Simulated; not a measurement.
# ¹¹³In nuclear quadrupole resonance in InSe under strain

Cell: an entry of the Crystallography Open Database (COD), relaxed with PBE at fixed cell and then changed (z compressed by 3 %, ions relaxed).

```
In Se
1.0
     4.05000    0.00000    0.00000
    -2.02500    3.50740    0.00000
     0.00000    0.00000   16.42210
In Se
4 4
Cartesian
  0.0000 2.3383 2.7145
  2.0250 1.1691 10.9255
  0.0000 2.3383 5.4966
  2.0250 1.1691 13.7076
  0.0000 2.3383 9.6586
  2.0250 1.1691 1.4476
  0.0000 2.3383 14.9745
  2.0250 1.1691 6.7635
```

Atoms are numbered from 1 in the order listed; like atoms form one site, named after its first atom.

Level of theory: DFT, PBE, plane waves and PAW, scalar-relativistic, 420 eV cutoff, Γ-centred 13×13×3 k-points, Fermi–Dirac smearing 0.05 eV.

¹¹³In: I = 9/2, Q = 761.0 mb (year-2017 value). Static lattice, zero field.

(1) The simulated lines lie at 8.41, 16.8, 25.2, 33.6 MHz. What are |C_Q|, η and |V_zz| at In?

Answers

(1) For I = 9/2 and η = 0 the lines are |C_Q|/24 times 1, 2, 3 and 4; η shifts the lowest up most. Here |C_Q| = 202 MHz, η = 0.00 and |V_zz| = 10.97 × 10²¹ V/m². The calculation gives V_zz negative; the lines don't show the sign. The site has 3 Se at 2.66 Å; also 1 In at 2.78 Å.

An axis of threefold or higher order runs through In, so V_zz lies along it and η is zero.

Without spin–orbit coupling (the program notes it for In) the gradients can shift by some per cent, and by up to a factor of two, as the program warns. With a gap of 0.21 eV under a smearing of 0.05 eV the band edges are partly filled, so small gradients can hang on the smearing and the k-mesh.

The run behind this (8 atoms in its input) took 83 s on one thread of Intel Xeon 6975P-C (Granite Rapids), with a peak memory of 0.91 GiB. The command was `dft run input.yaml --threads 1 --pin off --max-ram 3072MiB --backend cpu --events-out ev --progress --plain --runs-dir out`. The host was shared, so the time is rough. The program was a development build.
